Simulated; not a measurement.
All numbers below come from DFT PBE, scalar-relativistic, plane waves, PAW. Cutoff 420 eV, Γ-centred meshes of about 0.25 Å⁻¹ or finer for metals and 0.3 Å⁻¹ for insulators (2π included), Gaussian smearing. Collinear spin where magnetic atoms keep a moment.

A search for VGa₂S₄ relaxed 22 candidates briefly (structure types from databases with the species swapped, cells proposed by chemical analogy and random cells on Wyckoff sites, of up to 14 atoms) and refined the best few, then tested the leader with random kicks and phonons.

The zero of energy is the elements' standard structures at the same level; no fitted shifts are applied.

Q: What is the best cell found for VGa₂S₄?

A: Space group P-3m1 (No. 164), trigonal, a = 3.724 Å, c = 13.000 Å. V has 6 S at 2.48 Å; around Ga lie 4 S at 2.25–2.37 Å; around S on its first site lie 3 Ga at 2.37 Å; S on its second site has 1 Ga at 2.25 Å and 3 V at 2.48 Å. It came from a cell proposed by chemical analogy (P-3m1). The next of the refined candidates lies 194 meV/atom higher. Its energy over the elements is −0.73 eV/atom, and it has no gap on the mesh, with ferromagnetic moments up to 2.2 μB. Its phonons show no imaginary mode on the q points computed. With its atoms moved at random it came back.

```cif
data_structure
_symmetry_space_group_name_H-M 'P-3m1'
_symmetry_Int_Tables_number 164
_cell_length_a 3.7242
_cell_length_b 3.7242
_cell_length_c 12.9999
_cell_angle_alpha 90.000
_cell_angle_beta 90.000
_cell_angle_gamma 120.000
_cell_volume 156.15
loop_
_atom_site_label
_atom_site_type_symbol
_atom_site_symmetry_multiplicity
_atom_site_Wyckoff_symbol
_atom_site_fract_x
_atom_site_fract_y
_atom_site_fract_z
_atom_site_occupancy
V1 V 1 a 0.00000 0.00000 0.00000 1
Ga1 Ga 2 d 0.33333 0.66667 0.26794 1
S1 S 2 d 0.66667 0.33333 0.34452 1
S2 S 2 d 0.33333 0.66667 0.09449 1
```

It is the lowest that this search found, not a proven ground state; larger cells weren't tried, and a mixture of other phases may lie lower. Weakly bound directions are ill-defined at this level, which has no dispersion term. No Hubbard U is applied to the 3d shell of V. The reference form of S is held partly by dispersion forces, which this level lacks. The magnetic state reached may not be the lowest. The runs of the search kept here took about 140 CPU minutes on Intel(R) Xeon(R) 6975P-C (Granite Rapids), a shared host. Some types were kept out of the candidates beforehand, so the set may lack a known form.
